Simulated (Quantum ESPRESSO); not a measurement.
Field gradients of CaBr2 from a PBE PAW density (pw.x of a modified build of Quantum ESPRESSO, JTH datasets) with the all-electron reconstruction of Petrilli and co-workers. The input of pw.x:

```
&CONTROL
  calculation = 'scf'
  prefix = 'x'
  pseudo_dir = './pseudo'
  outdir = './out'
  tprnfor = .true.
/
&SYSTEM
  ibrav = 0
  nat = 6
  ntyp = 2
  ecutwfc = 40
  ecutrho = 160
  occupations = 'fixed'
  nbnd = 28
/
&ELECTRONS
  conv_thr = 1e-11
/
ATOMIC_SPECIES
Ca 40.078 Ca.GGA_PBE-JTH.UPF
Br 79.904 Br.GGA_PBE-JTH.UPF
CELL_PARAMETERS angstrom
    6.654970000000     0.000000000000     0.000000000000
    0.000000000000     6.905530000000     0.000000000000
    0.000000000000     0.000000000000     4.365770000000
ATOMIC_POSITIONS crystal
Ca     0.000000000000     0.000000000000     0.000000000000
Ca     0.500000000000     0.500000000000     0.500000000000
Br     0.279599527346     0.323279432440     0.000000000000
Br     0.720400472654     0.676720567560     0.000000000000
Br     0.779599527346     0.176720567560     0.500000000000
Br     0.220400472654     0.823279432440     0.500000000000
K_POINTS automatic
4 4 5 0 0 0
```
The cell was made here from a computed Materials Project entry: Br3 and its equivalents moved by 0.04 Å along (0.69, -0.72, 0.00), space group kept. The parent is CaBr2 in Pnnm; whether this form has been observed was not checked. Stability against distortions was not tested.

Vzz is the sum of three terms, each taken along its main axis: the smooth valence density, the ions (nucleus and frozen core) with the augmentation charges of all other spheres, and the all-electron minus smooth density in the atom's own sphere. The split hangs on the datasets.  Cores are frozen. Against all-electron runs on small test molecules, this scheme's |Vzz| missed by −5 % on Br. Ca had no test against all-electron runs.

```tsv
site	smooth valence density	ions and other spheres	own sphere	Vzz (a.u.)
Ca (atoms 1, 2)	-0.057	0.058	___	___
Br (atoms 3, 4, 5, 6)	0.124	-0.153	___	___
```

Question: Some entries are withheld; supply them.

Answer: 
- Ca (atoms 1, 2), own sphere: -0.067
- Ca (atoms 1, 2), Vzz (a.u.): -0.065
- Br (atoms 3, 4, 5, 6), own sphere: -1.178
- Br (atoms 3, 4, 5, 6), Vzz (a.u.): -1.207
